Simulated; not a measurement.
## How far is this LuBe₃ from the hull?

Computed with DFT PBE, scalar-relativistic, plane waves, PAW. Settings: cutoff 420 eV, Γ-centred meshes spaced at most about 0.3 Å⁻¹, and about 0.25 Å⁻¹ or finer for metals (2π included), Gaussian smearing. No spin polarisation.

Formation energies are uncorrected and refer to the elements' standard structures at the same level.

Temperature and zero-point effects are left out.

The competitors are the elements and 1 reference phase of this chemical system (from databases or known types: LuBe13), relaxed at the same level; other known phases may be missing.

The candidate was reached from: Co3Pt type (P6_3/mmc).

```cif
data_structure
_symmetry_space_group_name_H-M 'P 1'
_symmetry_Int_Tables_number 1
_cell_length_a 5.9042
_cell_length_b 5.9042
_cell_length_c 3.6229
_cell_angle_alpha 90.000
_cell_angle_beta 90.000
_cell_angle_gamma 120.000
_cell_volume 109.37
loop_
_atom_site_label
_atom_site_type_symbol
_atom_site_fract_x
_atom_site_fract_y
_atom_site_fract_z
_atom_site_occupancy
Lu1 Lu 0.33333 0.66667 0.75000 1
Lu2 Lu 0.66667 0.33333 0.25000 1
Be1 Be 0.12153 0.24306 0.25000 1
Be2 Be 0.75694 0.87847 0.25000 1
Be3 Be 0.12153 0.87847 0.25000 1
Be4 Be 0.87847 0.75694 0.75000 1
Be5 Be 0.24306 0.12153 0.75000 1
Be6 Be 0.87847 0.12153 0.75000 1
```

Question: Where does it stand against these competitors?

Answer: Not stable. Its formation energy is 0.028 eV/atom. The lowest competing mixture at this composition is this:

| phase | space group | source | share of atoms | ΔE_f (eV/atom) |
| --- | --- | --- | --- | --- |
| Lu | - | element | 0.1923 | 0.000 |
| LuBe13 | Fm-3c (No. 226) | Materials Project | 0.8077 | -0.177 |

The mixture lies at -0.143 eV/atom, and the candidate lies 171 meV/atom above it. The candidate matches no cell in the subsets of the Crystallography Open Database and the Materials Project at hand. It is metastable at best. Whether it is a true minimum wasn't tested by phonons. It has the Ni3Sn (D0_19) type.
